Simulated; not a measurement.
Formation energy of RaMg in the NaTl-type structure

Computed with an electronic-structure code (plane waves, PAW, 600 eV cutoff): PBEsol, scalar-relativistic, no spin polarisation, 6×6×6 k-mesh, Gaussian smearing of 0.05 eV. The datasets are the program's generated set soft_2.

The structure was built from a prototype; whether the compound forms in it isn't claimed.

It takes space group Fd-3m (No. 227, cubic). Conventional cell: a = 8.480 Å, b = 8.480 Å, c = 8.480 Å, α = 90.00°, β = 90.00°, γ = 90.00°. Ra (site symmetry -43m) is surrounded by 4 Mg at 3.67 Å and 4 Ra at 3.67 Å. Mg (site symmetry -43m) is surrounded by 4 Ra at 3.67 Å and 4 Mg at 3.67 Å. (Shells end 15 % past the nearest neighbour.)

The elements were computed in their standard states with the same datasets, cutoff and functional (metals past bismuth relaxed, though not below 94.5 % of their measured volumes, the rest of the way estimated from pressure and bulk modulus). Absolute energies hang on the potentials; compare differences alone.

Energy of the relaxed cell (4 atoms, smearing extrapolated to zero): -34194.524 eV. Elements, in eV/atom: Ra -15185.392, Mg -1912.049.

Q: What is the formation energy?

A: [-34194.524 − (2 × -15185.392 + 2 × -1912.049)] / 4 = 0.09 eV/atom, or 9 kJ per mole of atoms.

The value is for 0 K, without zero-point energy. A positive value means that this structure is unstable even against the elements at this level.

These numbers lack spin–orbit coupling.

Time and hardware: 5 of the runs behind this (PBEsol single point; inputs of 4 atoms) took 2.5 to 10 s of wall time each (median 2.8 s), on 4 threads (processor not recorded). The program was a development build.
